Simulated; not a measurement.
Data:

Te2Pd:
```
Te2Pd
1.0
    4.10365     0.00000     0.00000
   -2.05182     3.55386     0.00000
    0.00000     0.00000     5.20170
Te Pd
2 1
Direct
  0.33333   0.66667   0.26273
  0.66667   0.33333   0.73727
  0.00000   0.00000   0.00000
```

This is the PBE-relaxed structure.

Task: All from DFT-PBE with PAW potentials, unless another level is named. Give the electronic character.

Result: metallic (no gap).

Task: Give the formation energy from the elements (no fitted shifts).

Result: -32 kJ/mol of atoms.

Task: And the density of states at the Fermi level?

Result: 0.48 states/eV per atom (mean over ±0.08 eV).

Space group P-3m1. The first step of the workflow began from a Materials Project structure, measured or hypothetical; the Crystallography Open Database files this formula in space group No. 164, but the cells were not matched. Its standing as an ambient phase is unchecked. The cell was relaxed with PBE under the symmetry of its start; its stability against distortions is not shown here. The run is not spin-polarised. The references are the lowest solids computed at this level, not always the standard phases. Spin–orbit coupling is left out wherever it is not named.

Potentials: the later of the program's two PAW sets.
